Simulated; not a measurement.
ErCl and its competing phases

These are results of an electronic-structure code, DFT PBE, scalar-relativistic, plane waves, PAW, and for the lanthanide a 4f-in-core norm-conserving potential, not measurements. Settings: cutoff 770 eV, Γ-centred meshes spaced at most about 0.3 Å⁻¹, and about 0.25 Å⁻¹ or finer for metals (2π included), Gaussian smearing. No spin polarisation.

Formation energies are uncorrected and refer to the elements' standard structures at the same level (Cl₂ as a molecule).

These are static total energies at zero pressure. No dispersion correction is applied, so the spacing and binding between layers, chains or molecules are poorly described (ErCl3 C2/m).

The competitors are the elements and 1 reference phase of this chemical system (from databases or known types: ErCl3), relaxed at the same level; other known phases may be missing.

The candidate was reached from: SiGe type (F-43m).

```
Er Cl
1.0
     0.00000    3.07178    3.07178
     3.07178    0.00000    3.07178
     3.07178    3.07178    0.00000
Er Cl
1 1
Direct
  0.75000 0.75000 0.75000
  0.00000 0.00000 0.00000
```

Q: Is it stable, and against what?

A: Not stable. Its formation energy is -0.824 eV/atom. The lowest competing mixture at this composition is this:

| phase | space group | source | share of atoms | ΔE_f (eV/atom) |
| --- | --- | --- | --- | --- |
| Er | - | element | 0.3333 | 0.000 |
| ErCl3 | C2/m (No. 12) | COD | 0.6667 | -2.342 |

The mixture lies at -1.561 eV/atom, and the candidate lies 0.74 eV/atom above it. The candidate matches no cell in the subsets of the Crystallography Open Database and the Materials Project at hand. The margin is far too high for a likely synthesis. It has the zinc blende type.

The lanthanide is trivalent by construction, without f bands, f moments or other valences. The reference runs of the other elements, and any phases without the lanthanide, used 420 eV, which shifts energies against them by under 10 meV/atom. The lanthanide's reference is the lowest of its hcp, dhcp and fcc cells.
